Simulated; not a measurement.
121Sb NMR of the central transition in Sb₂Se₃

Cell: a structure deposited in the COD whose atoms were relaxed with PBE, the cell held.

Space group Pnma (No. 62); a = 11.6800, b = 3.9800, c = 11.5800 Å.

| site | Wyckoff | site symmetry | x | y | z |
| --- | --- | --- | --- | --- | --- |
| Sb1 | 4c | .m. | 0.0241 | 0.2500 | 0.3281 |
| Sb5 | 4c | .m. | 0.3504 | 0.2500 | 0.5389 |
| Se9 | 4c | .m. | 0.2158 | 0.2500 | 0.1957 |
| Se13 | 4c | .m. | 0.8714 | 0.2500 | 0.5534 |
| Se17 | 4c | .m. | 0.0563 | 0.2500 | 0.8690 |

One atom of each set is listed.

Computed with an electronic-structure code: DFT, r2SCAN, plane waves and PAW, scalar-relativistic, 500 eV cutoff, Γ-centred 3×7×3 k-points, Fermi–Dirac smearing 0.02 eV.

121Sb has I = 5/2 and Q = -543.0 mb (Pyykkö 2018); at 28.2 T its Larmor frequency is ν₀ = 289.2 MHz (from the bare nuclear moment; shielding lowers the observed one by a per cent or two). Only the quadrupole interaction is simulated: positions count from each site's isotropic chemical shift, and shift anisotropy, dipolar and J coupling are left out.

The Sb sites: Sb1 (4 atoms; 3 Se at 2.71 Å; also 3 Se at 3.16–3.17 Å); Sb5 (4 atoms; 3 Se at 2.63–2.80 Å; also 4 Se at 3.00–3.44 Å).

Fitted components of the simulated spectrum:

```json
{"component": "A", "|C_Q| (MHz)": "147", "η": "0.49"}
{"component": "B", "|C_Q| (MHz)": "201", "η": "0.02"}
```

**Question.** Which site most likely gives which component?

**Answer.** By the calculation, A is Sb1, B is Sb5. At Sb1 V_zz stands upright on the plane through its three neighbours (within 10°). Like point charges on the first shell alone (each adding as 1/d³) would put Sb1 above Sb5: the covalent part of each bond and the atoms beyond the first shell count as well.

The largest force is 0.3 eV/Å, so the atoms aren't at the calculated equilibrium and relaxing them would move these values. Without spin–orbit coupling (the program notes it for Sb) the gradients can shift by some per cent, and by up to a factor of two, as the program warns. With these PAW files V_zz is typically within 2 to 3 % of all-electron values, but misses above 10 % occur on Sb.

Timing: the run behind this (20 atoms in its input) took 4.5 min of wall time on 2 threads of Intel Xeon at 2.5 GHz (Skylake/Cascade Lake), with a peak memory of 3.2 GiB. The command was `dft run input.yaml --threads 2 --pin off --max-ram 5120MiB --backend cpu --events-out ev --progress --plain --runs-dir out`. The host was shared, so the time is rough. The program was a development build.
